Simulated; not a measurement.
ZnSiP2:
```cif
data_P8Si4Zn4
_chemical_formula_sum 'Zn4 Si4 P8'
_space_group_name_H-M_alt 'I-42d'
_space_group_IT_number 122
_space_group_name_Hall 'I -4 2bw'
_cell_length_a 5.30595
_cell_length_b 5.30595
_cell_length_c 10.38140
_cell_angle_alpha 90.000
_cell_angle_beta 90.000
_cell_angle_gamma 90.000
loop_
_atom_site_label
_atom_site_type_symbol
_atom_site_symmetry_multiplicity
_atom_site_Wyckoff_symbol
_atom_site_fract_x
_atom_site_fract_y
_atom_site_fract_z
_atom_site_occupancy
Zn1 Zn 4 a 0.00000 0.00000 0.00000 1
Si1 Si 4 b 0.00000 0.00000 0.50000 1
P1 P 8 d 0.25000 0.23713 0.37500 1
```
(The calculation used a cell of 8 atoms; values per cell refer to that cell.)

Relaxed with LDA.

Decompose the optical modes at the zone centre into irreducible representations, and say which are infrared and Raman allowed.

Point group -42m: Γ_opt = A1 + 2A2 + 3B1 + 3B2 + 6E. Infrared: B2, E. Raman: A1, B1, B2, E.

Assign frequencies (DFPT, DFT-LDA with PAW potentials; without the LO–TO term).

E 104, B1 134, B2 148, E 183, E 261, B1 328, A2 330, E 337, A1 338, B2 353, A2 383, E 460, B1 467, E 488, B2 489 cm⁻¹.

Subscripts of B labels follow the axes of the standard setting.

The cell was relaxed with LDA under the symmetry of its start; phonons on a q-mesh show no instability.

Potentials: the later of the program's two PAW sets.
